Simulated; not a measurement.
How far is this BiBr₃ from the hull?

Theory: DFT PBE, scalar-relativistic, plane waves, PAW. Settings: cutoff 420 eV, Γ-centred meshes spaced at most about 0.3 Å⁻¹ (2π included), Gaussian smearing. No spin polarisation.

Energies over the elements count from the elements' standard structures at the same level, with no fitted energy shifts. The references include crystalline Br.

Temperature and zero-point effects are left out. Weakly bound directions are ill-defined at this level, which has no dispersion term (C2/m), and this can change margins and order among such cells. These runs have no spin–orbit coupling, which can matter for Bi. The reference form of Br is held partly by dispersion forces, which this level lacks.

The competitors are the elements and 2 reference phases of this chemical system (from databases or known types: BiBr, BiBr3), relaxed at the same level; some compounds that the Crystallography Open Database lists (Bi6Br7) aren't among them, so the margin is a lower bound.

The candidate was reached from: perovskite family, tilts a0a0c+, antipolar shifts.

```
Bi Br
1.0
     7.80450    0.00000    0.00000
     0.00000    7.80450    0.00000
     0.00000    0.00000    5.99813
Bi Br
2 6
Cartesian
  3.9022 0.0000 0.2071
  0.0000 3.9022 5.7910
  6.4567 6.4567 0.0000
  5.2501 2.5544 0.0000
  3.9022 0.0000 2.8636
  1.3478 1.3478 0.0000
  2.5544 5.2501 0.0000
  0.0000 3.9022 3.1345
```

Problem. Where does it stand against these competitors?

Solution. Not the lowest form: another structure of the same formula lies lower. Its formation energy is -0.665 eV/atom. The lowest competing phase at this composition is this:

```
phase    space group  source  share of atoms  ΔE_f (eV/atom)
BiBr3  C2/m (No. 12)     COD          1.0000          -0.772
```

The candidate lies 107 meV/atom above this phase (108 meV/atom from unrounded values). Its margin to the true hull is at least that. The candidate matches no cell in the subsets of the Crystallography Open Database and the Materials Project at hand. It is metastable at best. Whether it is a true minimum wasn't tested by phonons.
